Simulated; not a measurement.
SnMo2C:
```
CELL_PARAMETERS angstrom
      3.15805     0.00000     0.00000
     -1.57903     2.73496     0.00000
      0.00000     0.00000    13.37251
ATOMIC_POSITIONS crystal
  Sn 0.33333 0.66667 0.75000
  Sn 0.66667 0.33333 0.25000
  Mo 0.33333 0.66667 0.08106
  Mo 0.66667 0.33333 0.58106
  Mo 0.66667 0.33333 0.91894
  Mo 0.33333 0.66667 0.41894
  C  0.00000 0.00000 0.00000
  C  0.00000 0.00000 0.50000
```

Relaxed with PBEsol. Special points in fractions of this cell's reciprocal vectors: Γ (0.000, 0.000, 0.000); M (0.500, 0.000, 0.000); K (0.333, 0.333, 0.000); A (0.000, 0.000, 0.500); L (0.500, 0.000, 0.500); H (0.333, 0.333, 0.500).

Question: List the band energies nearest the Fermi level at these points for the unnamed program at the PBEsol level (PAW).

Answer: In eV from the Fermi level; about four levels below and three above (degenerate sets whole), none deeper than 8.9 eV; points with the same levels are listed once.

```
k                          below                above
-  -----------------------------  -------------------
Γ        -0.48 -0.48 -0.29 -0.29  1.03 1.03 1.05 1.05
M        -4.08 -3.03 -3.01 -0.09       0.12 0.47 0.52
K  -0.97 -0.97 -0.73 -0.05 -0.05       0.10 1.41 1.41
A        -0.38 -0.38 -0.38 -0.38  1.04 1.04 1.04 1.04
L        -4.09 -4.09 -3.02 -3.02  0.17 0.17 0.29 0.29
H        -1.82 -1.82 -1.16 -1.16  0.42 0.42 0.69 0.69
```

Space group P6_3/mmc. The start of the workflow was typed in or built on a structure type; neither database checked (COD, Materials Project) lists it. Whether it is the stable phase at ambient conditions was not checked. Symmetry was held in the PBEsol relaxation; its stability against distortions is not shown here. No spin polarisation was allowed. Scalar-relativistic: spin–orbit coupling is off unless named, which matters more the heavier the elements.

Potentials: the earlier of the program's two PAW sets. The files were generated under PBE; for other functionals the program regenerates the frozen cores, and for LDA and PBEsol the local potential too.
